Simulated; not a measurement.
Gd2O3 (space group P-3m1)

```xyz
5
Lattice="3.7263 0.0000 0.0000 -1.8631 3.2270 0.0000 0.0000 0.0000 5.9026" Properties=species:S:1:pos:R:3 pbc="T T T"
Gd     1.8631     1.0757     4.4380
Gd     0.0000     2.1514     1.4645
O      0.0000     0.0000     0.0000
O      1.8631     1.0757     2.0915
O      0.0000     2.1514     3.8110
```

Two coordinates are scanned: the volume, and the ratio of the stretch along z (the conventional c axis) to the stretch across it. Atoms keep their fractional coordinates.

Level of theory: r2SCAN (plane waves to 500 eV, PAW, scalar-relativistic). k mesh 10×10×6 (Γ-centred), Fermi-Dirac smearing 0.05 eV. The energy includes the smearing's −TS. As the atoms are clamped, bonds stretch with the cell, which overstates energies and stresses. Gd2O3 is run spin-polarised and with no Hubbard U. Gd2O3 was relaxed with its symmetry unable to fall. Relaxed Gd2O3 ends ferromagnetic. This structure of Gd2O3 comes from the Materials Project and wasn't matched to a measured cell, so whether it has been observed is unchecked; the measured ambient cells at hand have space group No. 206. Other magnetic orders were not checked, so this need not be the ground state. The filling of the f shell was not checked against other fillings, so treat energies with care. The zero of ΔE is the relaxed starting cell.

```csv
ΔE (meV/atom),V/V₀ = 0.960,V/V₀ = 0.980,V/V₀ = 1.000,V/V₀ = 1.020,V/V₀ = 1.040
(c/a)/(c/a)₀ = 0.960,15.2,7.6,6.2,10.5,19.8
(c/a)/(c/a)₀ = 0.980,12.0,…,1.5,5.1,13.8
(c/a)/(c/a)₀ = 1.000,12.3,3.0,0.0,2.8,10.7
(c/a)/(c/a)₀ = 1.020,15.9,…,1.5,…,10.2
(c/a)/(c/a)₀ = 1.040,22.7,…,5.8,6.4,12.4
```

Question: Complete the blanks.

Answer: 
- (c/a)/(c/a)₀ = 0.980, V/V₀ = 0.980: 3.6
- (c/a)/(c/a)₀ = 1.020, V/V₀ = 0.980: 5.5
- (c/a)/(c/a)₀ = 1.020, V/V₀ = 1.020: 3.2
- (c/a)/(c/a)₀ = 1.040, V/V₀ = 0.980: 11.0

(A scan under strain: stresses follow from slopes of the energy per volume, elastic moduli from its curvatures.)
